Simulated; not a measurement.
CeO₂ (fluorite, Fm-3m), DFT-r²SCAN with PAW potentials. The conduction-band minimum lies at L, with 4 equivalent valleys. Second derivatives d²E/dk² of the lowest band at one valley (eV·Å²), along Cartesian directions:

| direction | d²E/dk² |
|---|---|
| [100] | 2.319 |
| [010] | 2.319 |
| [001] | 2.319 |
| [110] | 3.934 |
| [101] | 0.7039 |
| [011] | 0.7039 |

Question: Find the principal effective masses, the density-of-states mass and the conductivity mass.

Answer: Off-diagonal terms follow from H_xy = H[110] − (H_xx + H_yy)/2, and m*/mₑ = 7.620 eV·Å² over each eigenvalue: 1.4, 11, 11. One valley's DOS mass (m₁m₂m₃)^(1/3) = 5.4, conductivity mass 3/(Σ 1/mᵢ) = 3.3 mₑ.

Question: What effective density of states Nc follows at 300 K for parabolic valleys?

Answer: Nc = 2.509e19 × 4 × (5.4)^(3/2) ≈ 1.3e21 cm⁻³.

Question: With the computed static dielectric constant 28.5 (mean of the diagonal), estimate a hydrogenic donor's binding energy and radius.

Answer: E = 13.606 eV × 3.3/28.5² ≈ 55 meV; a = 0.529 Å × ε/m* ≈ 4.6 Å. This radius is smaller than the cubic lattice constant (5.44 Å), so the hydrogenic model is outside its domain here. The band is mostly Ce 4f, and extra electrons in CeO₂ tend to localise on Ce as small polarons, which band masses don't describe. Semilocal masses tend to be too small where the gap is.

Symmetry was held in the r²SCAN relaxation; phonons on a q-mesh show no instability. The workflow began spin-polarised and lost its moments. The relaxation started from a brookite-type cell, which turned into fluorite as the volume moved by -22 %. The 4f shell is in the valence. No Hubbard U is applied. Scalar-relativistic: spin–orbit coupling is off unless named, which matters more the heavier the elements.

Potentials: the later of the program's two PAW sets.
